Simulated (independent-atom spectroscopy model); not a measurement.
Calculated for a thin film: kinematic factor at the mean atomic weight, Rutherford cross section in the laboratory frame with L'Ecuyer screening, area = atoms × cross section. Energy loss, isotope splitting and nuclear resonances are left out, resolution is ideal, and atoms about as light as the ion give no peak. Conditions: 3 MeV ⁷Li ions, scattering angle 120°.

Question: Which composition gives this spectrum?

```
energy (keV)  relative intensity
        1226                 2.2
        2358                23.8
        2693               100.0
```

In this model the signal per atom, relative to the largest, is 0.0218 for the peak at 1226, 0.238 for the peak at 2358, 1.00 for the peak at 2693.

A. SrMgPt
B. Sr₂Mg₂Pt
C. Sr₂MgPt₂
D. Sr₂MgPt

Answer: A. Assignments: 1226 Mg, 2358 Sr, 2693 Pt. Intensity over signal per atom gives Mg 2.2/0.0218 ≈ 100, Sr 23.8/0.238 ≈ 100, Pt 100.0/1.00 ≈ 100, in the ratio 1 : 1 : 1.
